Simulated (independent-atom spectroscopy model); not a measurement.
Angle-resolved photoemission from 0.84 nm HfO₂ on Si

Model calculation of the angle-resolved photoelectron peak ratio of a uniform film on a substrate, with effective attenuation lengths from TPP-2M inelastic mean free paths (nominal band gaps) corrected for elastic scattering by the single-scattering albedo, Dirac-Hartree-Slater cross sections, magic-angle geometry in the dipole approximation. Angles are from the surface normal. Film HfO₂ (9.04 g/cm³) on Si (2.33 g/cm³), photon energy 1486.7 eV, peaks Hf 4d5/2 (film) and Si 2s (substrate).

Attenuation lengths: 1.71 nm for the film peak in the film, 1.78 nm for the substrate peak in the film and 2.75 nm in the substrate.

The ratio is R = R∞·[1 − exp(−d/(L_f cos θ))]/exp(−d/(L_s cos θ)), with L_f and L_s the first two lengths and R∞ = 2.983 the ratio of the bulk signals, which holds the third.

```tsv
emission angle (°)	film/substrate ratio
0	1.86
10	1.89
20	2.01
30	2.23
40	2.61
45	2.91
50	3.32
55	3.91
```
